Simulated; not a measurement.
GaN (zinc blende, space group No. 216) at seven volumes, the unnamed program at the r²SCAN level (PAW), scaled uniformly. One row is withheld.

```csv
V (Å³/atom),P (GPa),gap on the k-mesh (eV)
10.353,22.60,2.80
10.694,13.84,2.58
11.035,?,?
11.376,0.00,2.17
11.718,-5.43,1.97
12.059,-10.06,1.78
12.400,-14.00,1.59
```

### Question
Fit the shown pressures and predict the withheld one.

### Answer
P = (3/2)B₀(x^(7/2) − x^(5/2))[1 + (3/4)(B′ − 4)(x − 1)] with x = (V₀/V)^(2/3). Least squares on the six rows gives V₀ = 11.376 Å³/atom, B₀ = 196 GPa, B′ = 4.31. At V = 11.035, x = 1.0205 and P = 6.37 GPa. The run itself gave 6.37 GPa.

### Question
Do the same for the gap.

### Answer
A parabola in y = ln(V/V₀) gives E_g = 2.17 + (-6.7)y + (0)y² eV; at y = -0.0304 that is 2.37 eV. The run gave 2.37 eV.

Space group F-43m (zinc blende). The r²SCAN relaxation kept the symmetry of its start; phonons on a q-mesh show no instability. Spin–orbit coupling is left out wherever it is not named.

Potentials: the earlier of the program's two PAW sets. The files were generated under PBE; for other functionals the program regenerates the frozen cores, and for LDA and PBEsol the local potential too.
